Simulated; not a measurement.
## AcCu₃ (BiF3-type structure)

Level of theory: DFT, PBEsol, scalar-relativistic, no spin polarisation; plane waves to 600 eV with PAW datasets, 8×8×8 k-mesh, Gaussian smearing of 0.05 eV. The datasets are the program's generated set soft_2.

```
Ac Cu
1.0
     0.00000    3.38056    3.38056
     3.38056    0.00000    3.38056
     3.38056    3.38056    0.00000
Ac Cu
1 3
Direct
  0.00000 0.00000 0.00000
  0.50000 0.50000 0.50000
  0.25000 0.25000 0.25000
  0.75000 0.75000 0.75000
```

The cell came from substitution into a structure type; no database entry of this phase was matched, which doesn't show that none exists.

The cell above was scaled in volume, its shape and atoms being fixed by the lattice's symmetry. Energies are counted from the cell above.

Cell and atoms are those of this level's equilibrium.

```csv
V (Å³/atom),ΔE (meV/atom),P from the stress (GPa)
18.544,7.51,3.24
18.931,1.80,1.53
19.317,0.00,0.00
19.703,1.68,-1.37
20.090,6.48,-2.59
```

Problem. Do the energies and the pressures agree? Compare −ΔE/ΔV between neighbouring points (1 meV/Å³ = 0.1602 GPa) with the mean of their pressures.

Solution. 
```
interval (Å³/atom)  −ΔE/ΔV (GPa)  mean P (GPa)
    18.54 to 18.93           2.4           2.4
    18.93 to 19.32           0.7           0.8
    19.32 to 19.70          -0.7          -0.7
    19.70 to 20.09          -2.0          -2.0
```
They differ by 0.02 GPa at most.

Problem. What do the two routes give for V0, B0 and B0′?

Solution. A third-order Birch–Murnaghan fit of the energies: V0 = 19.32 Å³/atom, B0 = 72 GPa, B0′ = 4.6. A polynomial of P in ln V, with B = −dP/d ln V at P = 0: V0 = 19.32 Å³/atom, B0 = 72 GPa, B0′ = 4.6.

B0·V0 = 72.2 GPa × 19.32 Å³ = 8.71 eV/atom sets the scale: near the minimum ΔE ≈ ½ B0 V0 x², with x = V/V0 − 1, and a pressure of 0.7 GPa squeezes the volume by about 1 %. At the ends of the curve: x = −4.0 % predicts 7.0 meV/atom and the run gives 7.5; x = +4.0 % predicts 7.0 meV/atom and the run gives 6.5. The lopsidedness is anharmonic: atoms resist being pushed together more than being pulled apart.

These numbers lack spin–orbit coupling. The run is a metal.

Run times: 5 of the runs behind this (PBEsol single point; inputs of 4 atoms) needed 4.4 to 14 s of wall time each (median 4.6 s), on 4 threads (processor not recorded). The program was a development build.
